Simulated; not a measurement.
InN:
```yaml
crystal:
  lattice:
    - [0.00000, 2.31921, 2.31921]
    - [2.31921, 0.00000, 2.31921]
    - [2.31921, 2.31921, 0.00000]
  atoms:
    - { symbol: N, position: [0.00000, 0.00000, 0.00000] }
    - { symbol: In, position: [0.50000, 0.50000, 0.50000] }
```

Relaxed with HSE06. Special points in fractions of this cell's reciprocal vectors: Γ (0.000, 0.000, 0.000); X (0.500, 0.000, 0.500); U (0.625, 0.250, 0.625); K (0.375, 0.375, 0.750); L (0.500, 0.500, 0.500); W (0.500, 0.250, 0.750).

Problem. List the band energies nearest the valence-band maximum at these points for HSE06 (plane waves, PAW).

Solution. In eV from the valence-band maximum; about four levels below and three above (degenerate sets whole), none deeper than 8.9 eV; … stands for higher levels left out; points with the same levels are listed once.

| k | below | above |
|---|---|---|
| Γ | -0.89 -0.89 -0.89 | 1.05 13.64 … |
| X | -6.31 -2.86 -2.86 | 1.79 8.97 … |
| U | -5.37 -4.95 -1.87 | 4.20 8.88 … |
| L | -7.23 0.00 0.00 | 4.26 9.48 … |
| W | -4.65 -4.65 -3.84 | 5.84 … |

Space group Fm-3m (rock salt). This is a known high-pressure phase of the composition, computed here at zero pressure and temperature. Symmetry was held in the HSE06 relaxation; its stability against distortions is not shown here. The hybrid was solved on a coarse mesh, the path and, where they were found, the r²SCAN edge points; its band edges are the extreme levels among these. Spin–orbit coupling is left out wherever it is not named.

Potentials: the later of the program's two PAW sets.
